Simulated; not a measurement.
An input:

Input:
```yaml
crystal:
  lattice:
    - [0.0, 2.9958529138, 2.9958529138]
    - [2.9958529138, 0.0, 2.9958529138]
    - [2.9958529138, 2.9958529138, 0.0]
  atoms:
    - { symbol: V, position: [0.75, 0.75, 0.75] }
    - { symbol: V, position: [0.25, 0.25, 0.25] }
    - { symbol: V, position: [0.0, 0.0, 0.0] }
    - { symbol: Re, position: [0.5, 0.5, 0.5] }
kpoints:
  mp_grid: { grid: [12, 12, 12] }
hamiltonian:
  xc: r2scan
  pseudopotentials: { kind: paw }
scf:
  occupations: { method: gaussian, width: 0.1 }
relax:
  f_tol: 0.01
  max_steps: 60
  cell: { stress_tol: 0.015 }
output: { eigenvalues: true }
```

### Question
How many symmetry operations and irreducible k-points will the run report?

### Answer
48 operations, 72 of 1728 k-points.

### Question
With a cutoff of 500 eV, how many plane waves at Γ?

### Answer
1363.

It took about 18 core-seconds (a rough figure) on shared server cores.

Space group Fm-3m. The workflow started from a Materials Project entry (that database holds measured and hypothetical structures alike); the Crystallography Open Database copy checked does not list it. With V and Re taken as one species the cell has the higher symmetry Im-3m, so it may be an ordered model of a mixed-site phase. Its standing as an ambient phase is unchecked. Symmetry was held in the r²SCAN relaxation; whether a distortion lowers the energy is not shown. The run is not spin-polarised. Spin–orbit coupling is left out wherever it is not named.

Potentials: the later of the program's two PAW sets.

The program is a plane-wave DFT code.
